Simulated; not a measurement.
Consider the following.

```xyz
1
Lattice="2.4801 0.0000 0.0000 0.0000 2.4801 0.0000 0.0000 0.0000 2.4801" Properties=species:S:1:pos:R:3 pbc="T T T"
Ru     0.0000     0.0000     0.0000
```

Question: Find the space group, the conventional cell and the occupied Wyckoff positions.

Answer: Cubic, point group m-3m, Pearson symbol cP1, simple cubic structure; the primitive cell holds 1 atom. Sites, in one of the equivalent choices of origin:

Space group Pm-3m (No. 221); a = b = c = 2.4801 Å, α = β = γ = 90.00°

| atom | site | symmetry | x | y | z |
|---|---|---|---|---|---|
| Ru | 1a | m-3m | 0.0000 | 0.0000 | 0.0000 |

Relaxed structure: PBEsol, not spin-polarised, no dispersion term. This is a model phase: the elements were set into a structure type, and it need not exist. By spglib and pymatgen, symprec 0.01 Å.
